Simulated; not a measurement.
## BaCu4As2: the relaxed cell by functional

The starting cell is an entry of the Crystallography Open Database (1999):

```
Ba Cu As
1.0
     2.11700    1.22225    8.15833
    -2.11700    1.22225    8.15833
     0.00000   -2.44450    8.15833
Ba Cu As
1 4 2
Direct
  0.00000 0.00000 0.00000
  0.14380 0.14380 0.14380
  0.85620 0.85620 0.85620
  0.44230 0.44230 0.44230
  0.55770 0.55770 0.55770
  0.24360 0.24360 0.24360
  0.75640 0.75640 0.75640
```

Atoms and cell were relaxed at zero pressure with plane-wave PAW DFT (one set of PAW datasets, made under PBE, for all functionals; 420 eV, r2SCAN 500 eV; 7×7×7 Γ-centred mesh, fermi-dirac occupations of width 0.100 eV; no spin polarisation, no spin-orbit coupling, no dispersion correction), keeping the symmetry (R-3m, No. 166).

Four functionals were used, LDA, PBEsol, PBE and r2SCAN. Their relaxed conventional cells, unnamed:

```csv
run,a (Å),c (Å),volume (Å³/atom)
A,4.180,24.788,17.86
B,4.089,24.281,16.74
C,4.140,24.486,17.30
D,4.222,24.858,18.28
```

Problem. Which run is LDA's and which PBE's?

Solution. B is LDA, which overbinds and gives the smallest cell, and D is PBE, as a rule the largest. Of the two between, C is PBEsol and A is r2SCAN, an order that varies from crystal to crystal. Formation energies in eV an atom: LDA -0.356, PBEsol -0.354, PBE -0.338, r2SCAN -0.398.

Caveats: each relaxation keeps the start's symmetry, so a distorted cell may lie lower; computed cells are at 0 K with fixed nuclei; formation energies are at zero smearing against the elements' usual phases under the same functional, gases as free molecules, uncorrected.

Cost: 5 timed runs behind this (inputs of 7 atoms) needed 61 s to 1.8 min of wall time each (median 71 s), on 2 threads of Intel Xeon Platinum 8488C (Sapphire Rapids). Launch command: `dft run input.yaml --threads 2 --pin off --max-ram 5632MiB --backend cpu --events-out ev --progress --plain --runs-dir out`. The hosts were shared, so the times are rough. The program was a development build.
